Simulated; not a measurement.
### Question
Each is relaxed and computed with PBEsol (plane waves, PAW). Which is the only metal?
A. SiO2, P4_12_12 (Si on 4a, O on 8b)
B. SiGe, wurtzite
C. Si3N4, Fd-3m (Si on 16c, Si on 8b, N on 32e)
D. SiNi3, Cu3Au type

### Answer
D, SiNi3, Cu3Au type. SiNi3: metal; SiO2: gap 5.57 eV (direct); SiGe: gap 0.35 eV (indirect); Si3N4: gap 3.29 eV (indirect). The Si3N4 here is the spinel form, a high-pressure phase, not the ambient alpha or beta form. Standing as an ambient phase not checked: SiGe, wurtzite. All cells were relaxed under the symmetry of their starts (and spin orders); stability against distortions was not tested throughout. Rows with no word on spin ran without spin polarisation. Spin–orbit coupling is left out wherever it is not named.

Potentials: the later of the program's two PAW sets.
